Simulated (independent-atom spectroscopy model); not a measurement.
Model calculation of the angle-resolved photoelectron peak ratio of a uniform film on a substrate, with effective attenuation lengths from TPP-2M inelastic mean free paths (nominal band gaps) corrected for elastic scattering by the single-scattering albedo, Dirac-Hartree-Slater cross sections, magic-angle geometry in the dipole approximation. Angles are from the surface normal. Film Co (8.73 g/cm³) on Si (2.33 g/cm³), photon energy 9251.7 eV, peaks Co 1s (film) and Si 1s (substrate).

Attenuation lengths: 1.77 nm for the film peak in the film, 7.17 nm for the substrate peak in the film and 12.1 nm in the substrate.

Q: The model is R = R∞·[1 − exp(−d/(L_f cos θ))]/exp(−d/(L_s cos θ)), with L_f and L_s the lengths of the film and substrate peaks in the film, and R∞ = 2.810 the ratio of the two bulk signals. How thick is the film?

```
emission angle (°)  film/substrate ratio
                 0                 0.600
                10                 0.609
                20                 0.636
                30                 0.687
                40                 0.771
                45                 0.830
                50                 0.907
                55                  1.01
```

A: d = 0.40 nm. At normal emission 1 − exp(−d/L_f) = 0.202 and exp(−d/L_s) = 0.946, which gives R ≈ 0.600.
